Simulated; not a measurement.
Q: MoN (NiAs type, P6_3/mmc) is relaxed with the unnamed program at the LDA level (PAW). What lattice parameters of the conventional cell result?

A: a = 2.815 Å, c = 5.607 Å.

Q: Is it a metal or does it have a gap at this level?

A: No gap at this level.

The workflow started from a Materials Project entry (that database holds measured and hypothetical structures alike); the Crystallography Open Database copy checked does not list it. COD files the formula under space group No. 186. Whether it is the stable phase at ambient conditions was not checked. The cell was relaxed with LDA under the symmetry of its start; whether a distortion lowers the energy is not shown. No spin polarisation was allowed. Scalar-relativistic: spin–orbit coupling is off unless named, which matters more the heavier the elements.

Potentials: the earlier of the program's two PAW sets. The files were generated under PBE; for other functionals the program regenerates the frozen cores, and for LDA and PBEsol the local potential too.
